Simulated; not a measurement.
BN:
```xyz
4
Lattice="2.4715 0.0000 0.0000 -1.2357 2.1403 0.0000 0.0000 0.0000 3.9858" Properties=species:S:1:pos:R:3 pbc="T T T"
B      0.0000     0.0000     0.0000
B      0.0000     0.0000     1.9929
N      0.0000     1.4269     0.9965
N      1.2357     0.7134     2.9894
```

Relaxed with HSE06. Special points in fractions of this cell's reciprocal vectors: Γ (0.000, 0.000, 0.000); M (0.500, 0.000, 0.000); K (0.333, 0.333, 0.000); A (0.000, 0.000, 0.500); L (0.500, 0.000, 0.500); H (0.333, 0.333, 0.500).

### Question
List the band energies nearest the valence-band maximum at these points for plane-wave PAW HSE06.

### Answer
In eV from the valence-band maximum; about four levels below and three above (degenerate sets whole), none deeper than 8.9 eV; … stands for higher levels left out; points with the same levels are listed once.

```csv
k,below,above
Γ,-1.64 -1.64 -0.73 -0.73 -0.37,7.49 10.17 10.17
M,-6.35 -4.77 -0.66,6.80 7.01 7.37
K,-7.02 -7.02 -6.86 -6.86,2.68 12.71 12.71
A,-1.07 -1.07 -1.07 -1.07,8.89 8.89 …
L,-4.32 -4.32 -3.67 -3.67,6.13 6.13 9.10 9.10
H,-0.97 -0.97,7.70 7.70 7.72 7.72
```

Space group P6_3/mmc (NiAs type). The cell is a constructed one: a structure type filled with these elements. Its sites differ from those of the usual phase in this space group: another stacking or structure type. The HSE06 relaxation kept the symmetry of its start; whether a distortion lowers the energy is not shown. The hybrid was solved on a coarse mesh, the path and, where they were found, the r²SCAN edge points; its band edges are the extreme levels among these.

Potentials: the later of the program's two PAW sets.
